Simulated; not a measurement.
MnTlCl3:
```xyz
10
Lattice="0.0000 5.0028 5.0028 5.0028 0.0000 5.0028 5.0028 5.0028 0.0000" Properties=species:S:1:pos:R:3 pbc="T T T"
Mn     0.0000     0.0000     0.0000
Tl     7.5042     7.5042     7.5042
Cl     7.5042     5.0028     5.0028
Cl     5.0028     2.5014     5.0028
Cl     5.0028     5.0028     2.5014
Mn     5.0028     5.0028     5.0028
Tl     2.5014     2.5014     2.5014
Cl     2.5014     5.0028     5.0028
Cl     5.0028     7.5042     5.0028
Cl     5.0028     5.0028     7.5042
```
The run is spin-polarised; directions of the spins, atom by atom: ↑ 0 0 0 0 ↓ 0 0 0 0.

Relaxed with r²SCAN. Special points in fractions of this cell's reciprocal vectors: Γ (0.000, 0.000, 0.000); X (0.500, 0.000, 0.500); U (0.625, 0.250, 0.625); K (0.375, 0.375, 0.750); L (0.500, 0.500, 0.500); W (0.500, 0.250, 0.750).

**Question.** List the band energies nearest the valence-band maximum at these points for plane-wave PAW r²SCAN.

**Answer.** In eV from the valence-band maximum; about four levels below and three above (degenerate sets whole), none deeper than 8.9 eV; points with the same levels are listed once.

```json
[
 {"k": "Γ ↑", "below": "-0.97 -0.97 -0.97 -0.17 -0.17", "above": "3.82 3.82 3.82"},
 {"k": "X ↑", "below": "-0.97 -0.97 -0.96 -0.65 -0.17", "above": "3.79 3.84 3.87"},
 {"k": "U ↑", "below": "-1.01 -0.89 -0.47 -0.09", "above": "3.86 3.99 4.02 4.02"},
 {"k": "L ↑", "below": "-1.22 -1.22 -0.90 0.00 0.00", "above": "3.67 3.92 3.92"},
 {"k": "W ↑", "below": "-0.92 -0.92 -0.51 -0.08", "above": "3.94 3.94 4.04"}
]
```

Space group Pm-3m (cubic perovskite). The first step of the workflow began from a Materials Project structure, measured or hypothetical; the Crystallography Open Database copy checked does not list it. Whether it is the stable phase at ambient conditions was not checked. Symmetry was held in the r²SCAN relaxation, as lowered by the spin order; its stability against distortions is not shown here. Spin order of the final state: antiferromagnetic, chosen from 4 collinear starts compared on coarse meshes (ties went to the first, and starts can fall back to one state), not a proven ground state. Other orbital occupations within this spin state were not tried. No Hubbard U is applied. Point labels and valley counts follow the cell and symmetry of the run, lower than the named group. Scalar-relativistic: spin–orbit coupling is off unless named, which matters more the heavier the elements.

Potentials: the later of the program's two PAW sets.
